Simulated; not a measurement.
# Taking H out of Ba₂H₃I

These are results of DFT PBE, scalar-relativistic, plane waves, PAW, not measurements.

Plane waves to 420 eV, a k mesh through Γ of 6×6×4 on the computed 6-atom cell and Gaussian smearing (0.02 eV); no spin polarisation for the host; each changed cell takes a mesh and smearing chosen by its own gap and starts from the host's moments or customary ones, or runs without spin. Cells and atoms are relaxed to the nearest stationary point that keeps the symmetry of their start (forces under 0.02 to 0.04 eV/Å, stress under 0.1 to 0.2 GPa); energies are at zero smearing, without zero-point or thermal terms.

Relaxed Ba₂H₃I (gap on the mesh 2.32 eV):

```
CELL_PARAMETERS angstrom
4.51241 0.00000 0.00000
-2.25620 3.90786 0.00000
0.00000 0.00000 8.13470
ATOMIC_POSITIONS crystal
Ba 0.66667 0.33333 0.68362
Ba 0.33333 0.66667 0.31638
H 0.66667 0.33333 0.35914
H 0.33333 0.66667 0.64086
H 0.00000 0.00000 0.50000
I 0.00000 0.00000 0.00000
```

Cases, by atom numbers of the cell above: (1) atom 5 removed; (2) atom 4 removed; (3) atoms 4, 5 removed.

Give for each case the energy to move one H into half an H2 molecule and the change of the cell.

```csv
case,formula,energy per H (eV),ΔV (%),principal strains (%),space group
1,Ba2H2I,0.85,+3.9,+1.7 +1.1 +1.1,P-3m1
2,Ba2H2I,1.27,-0.5,+0.7 -0.6 -0.6,P3m1
3,Ba2HI,0.89,+5.7,+3.3 +1.2 +1.2,P3m1
```

Step by step, from the lower of at most two arrangements at each filling: 1.00 → 0.67 costs 0.85 eV per H; 0.67 → 0.33 costs 0.93 eV per H.

Emptied cells are the nearest stationary points that keep their symmetry and need not be the stable phases of those compositions.

Spin-orbit coupling is left out. Spin polarisation was left out, and a magnetic state may lie lower.

Cost: 4 runs of about 4.4 core-minutes in all, on Intel Xeon Platinum 8259CL (Skylake/Cascade Lake) (shared hosts).